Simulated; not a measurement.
Stress against strain in ZnAg

```
CELL_PARAMETERS angstrom
3.15600 0.00000 0.00000
0.00000 3.15600 0.00000
0.00000 0.00000 3.15600
ATOMIC_POSITIONS crystal
Zn 0.50000 0.50000 0.50000
Ag 0.00000 0.00000 0.00000
```

Atoms are numbered in the order listed.

The geometry is COD entry 9008800, unchecked; take it as a test cell.

Computed with DFT, LDA, all-electron LAPW, scalar-relativistic.

Sampling and basis: a Γ-centred 12×12×12 k mesh, Fermi–Dirac smearing of 0.03 eV, basis error target 0.25 meV/atom, no spin polarisation.

The strain is applied along the Cartesian axes of the cell as listed (γ is the engineering shear, twice εxy = εyz = εzx). Fractional coordinates are held (clamped ions).

σ is the change of stress from the unstrained cell, whose pressure is -8.07 GPa (positive in compression); in σ tension is positive, so slopes are stress–strain coefficients at that pressure. In a metal the k mesh adds noise.

Only quantities that a quadratic follows smoothly over the whole series are listed; rougher ones are left out.

```
      γ  σxy (GPa)
-0.0200      -1.08
-0.0100      -0.46
 0.0000       0.00
 0.0200       1.12
```

(1) Fit the series and read off the stiffness at zero strain.

(2) One run, at γ = 0.0100, is withheld. Predict its row.

Answers

(1) Least-squares fits y = p0 + p1 x + p2 x² to the rows give σxy (GPa): p1 = 54.4, p2 = -27. So C44 (clamped ions) = 54 GPa.

(2) The fits give 0.58; the run gave 0.60.

Timing: 5 timed runs behind this (inputs of 2 atoms) took 23 to 32 s of wall time each (median 31 s), on one thread of Intel Xeon 6975P-C (Granite Rapids). Launch command: `dft run input.yaml --threads 1 --pin off --max-ram 3072MiB --backend cpu --events-out ev --progress --plain --runs-dir out`. The hosts were shared with other jobs. The program was a development build.
